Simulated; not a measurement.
An input:

Input:
```yaml
crystal:
  lattice:
    - [-2.1514847554, 2.1514847554, 5.314145637]
    - [2.1514847554, -2.1514847554, 5.314145637]
    - [2.1514847554, 2.1514847554, -5.314145637]
  atoms:
    - { symbol: La, position: [0.0, 0.0, 0.0] }
    - { symbol: Ga, position: [0.6186592679, 0.6186592679, 0.0] }
    - { symbol: Ga, position: [0.3813407321, 0.3813407321, 0.0] }
    - { symbol: Ga, position: [0.75, 0.25, 0.5] }
    - { symbol: Pd, position: [0.25, 0.75, 0.5] }
kpoints:
  mp_grid: { grid: [13, 13, 13] }
hamiltonian:
  xc: r2scan
  pseudopotentials: { kind: paw }
scf:
  occupations: { method: gaussian, width: 0.1 }
relax:
  f_tol: 0.01
  max_steps: 60
  cell: { stress_tol: 0.015 }
output: { eigenvalues: true }
```

Question: How many symmetry operations and irreducible k-points will the run report?

Answer: 8 operations, 196 of 2197 k-points.

Question: With a cutoff of 500 eV, how many plane waves at Γ?

Answer: 2491.

It took roughly 13 core-minutes on shared server cores.

Space group I-4m2. The workflow started from a Materials Project entry (that database holds measured and hypothetical structures alike); the Crystallography Open Database copy checked does not list it. With Ga and Pd taken as one species the cell has the higher symmetry I4/mmm, so it may be an ordered model of a mixed-site phase. Whether it is the stable phase at ambient conditions was not checked. The r²SCAN relaxation kept the symmetry of its start; its stability against distortions is not shown here. The run is not spin-polarised. Spin–orbit coupling is left out wherever it is not named.

Potentials: the later of the program's two PAW sets.

The program is a plane-wave DFT code.
